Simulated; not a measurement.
According to plane-wave PAW r²SCAN, Hg in the body-centred tetragonal structure (I4/mmm) relaxes to a = 3.843 Å, c = 3.636 Å. Hg has 8 nearest neighbours from 3.27 Å (cubic).

Electronic character: metallic (no gap).

The first step of the workflow began from a Materials Project structure, measured or hypothetical; the Crystallography Open Database copy checked does not list it. It is not the usual solid phase (space group No. 166). The cell was relaxed with r²SCAN under the symmetry of its start; whether a distortion lowers the energy is not shown. The substance is a gas or liquid at ambient conditions. Axis ratios of metals converge slowly with the k-mesh, so a and c are less sure than the volume. Spin–orbit coupling is left out wherever it is not named.

Potentials: the later of the program's two PAW sets.
